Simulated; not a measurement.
AlGeO₃:
```cif
data_AlGeO3
_chemical_formula_sum 'Al1 Ge1 O3'
_space_group_name_H-M_alt 'P 1'
_space_group_IT_number 1
_cell_length_a 3.44081
_cell_length_b 3.44081
_cell_length_c 4.48069
_cell_angle_alpha 90.000
_cell_angle_beta 90.000
_cell_angle_gamma 90.000
loop_
_space_group_symop_operation_xyz
  'x, y, z'
loop_
_atom_site_label
_atom_site_type_symbol
_atom_site_fract_x
_atom_site_fract_y
_atom_site_fract_z
_atom_site_occupancy
Al1 Al 0.50000 0.50000 0.59650 1
Ge1 Ge 0.00000 0.00000 0.20610 1
O1 O 0.00000 0.50000 0.45097 1
O2 O 0.50000 0.00000 0.45097 1
O3 O 0.50000 0.50000 0.98567 1
```

Relaxed with r²SCAN+D4.

Q: Which orbitals make up the states near the Fermi level in DFT-r²SCAN+D4 with PAW potentials?

A: Within 0.5 eV of the Fermi level: O 2p 54 %, Ge 4s 30 %, Ge 4p 12 %. Projections are on Löwdin-orthogonalised atomic valence shells; empty p or d shells of many metals are not among them.

Q: Tabulate the density of states.

A: States/eV per cell of 5 atoms, in 0.25 eV bins, energy from the Fermi level.

```csv
E (eV),total,O 2p,Ge 4p,Ge 4s
-7.85,0.51,0.38,0.00,0.03
-7.60,0.55,0.41,0.01,0.02
-7.35,1.41,1.05,0.08,0.07
-7.10,2.72,2.05,0.20,0.11
-6.85,1.40,1.08,0.10,0.03
-6.60,1.21,0.94,0.10,0.02
-6.35,1.86,1.38,0.26,0.04
-6.10,2.33,1.78,0.30,0.04
-5.85,2.40,1.87,0.28,0.03
-5.60,1.66,1.29,0.23,0.02
-5.35,3.57,2.82,0.43,0.03
-5.10,1.57,1.24,0.16,0.02
-4.85,1.37,1.11,0.09,0.02
-4.60,1.65,1.37,0.08,0.03
-4.35,1.79,1.51,0.08,0.03
-4.10,1.80,1.53,0.08,0.03
-3.85,2.06,1.71,0.11,0.04
-3.60,3.04,2.46,0.21,0.08
-3.35,3.22,2.70,0.18,0.07
-3.10,2.49,2.15,0.13,0.04
-2.85,4.52,4.09,0.16,0.03
-2.60,4.15,3.77,0.15,0.06
-2.35,6.40,5.62,0.37,0.20
-2.10,3.24,3.06,0.08,0.01
-1.85,5.36,5.11,0.08,0.03
-1.60,0.63,0.54,0.03,0.05
-1.35,0.34,0.19,0.05,0.09
-1.10,0.41,0.21,0.06,0.12
-0.85,0.54,0.27,0.08,0.16
-0.60,0.65,0.33,0.09,0.20
-0.35,0.80,0.42,0.11,0.24
-0.10,1.12,0.60,0.14,0.34
0.15,1.57,0.87,0.18,0.48
0.40,0.97,0.53,0.12,0.30
0.65,0.74,0.40,0.09,0.23
0.90,0.45,0.25,0.05,0.14
1.15,0.07,0.04,0.01,0.02
1.40,0.00,0.00,0.00,0.00
1.65,0.00,0.00,0.00,0.00
1.90,0.00,0.00,0.00,0.00
2.15,0.00,0.00,0.00,0.00
2.40,0.00,0.00,0.00,0.00
2.65,0.00,0.00,0.00,0.00
2.90,0.00,0.00,0.00,0.00
3.15,0.02,0.00,0.01,0.00
3.40,0.05,0.00,0.03,0.01
3.65,0.08,0.01,0.05,0.01
3.90,0.11,0.01,0.07,0.01
4.15,0.15,0.01,0.09,0.02
4.40,0.20,0.02,0.12,0.02
4.65,0.27,0.03,0.16,0.03
```

Space group P4mm. The start of the workflow was typed in or built on a structure type; neither database checked (COD, Materials Project) lists it. Its standing as an ambient phase is unchecked. The cell was relaxed with r²SCAN+D4 under the symmetry of its start; its stability against distortions is not shown here. With an odd number of electrons in the cell and no spin polarisation, the count alone makes it a metal. Spin–orbit coupling is left out wherever it is not named.

Potentials: the earlier of the program's two PAW sets. The files were generated under PBE; for other functionals the program regenerates the frozen cores, and for LDA and PBEsol the local potential too.
